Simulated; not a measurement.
BaZrO3 (cubic perovskite, Pm-3m) under volume change, DFT-HSE06 with PAW potentials, scaled uniformly.

```tsv
V (Å³/atom)	E − E(relaxed) (meV/atom)	P (GPa)
13.406	73.1	19.14
13.848	30.7	11.71
14.290	?	?
14.732	0.0	0.03
15.174	?	?
15.616	24.4	-8.45
16.058	52.6	-11.77
```

Problem. Complete the blanks.

Solution. 
- 15.174, E − E(relaxed) (meV/atom): 6.4
- 15.174, P (GPa): -4.55
- 14.290, E − E(relaxed) (meV/atom): 7.4
- 14.290, P (GPa): 5.40

Problem. What does a third-order Birch–Murnaghan fit give for V₀, B₀ and B′?

Solution. V₀ = 14.73 Å³/atom, B₀ = 165 GPa, B′ = 4.3.

Symmetry was held in the HSE06 relaxation. The run is not spin-polarised. Scalar-relativistic: spin–orbit coupling is off unless named, which matters more the heavier the elements.

Potentials: the later of the program's two PAW sets.
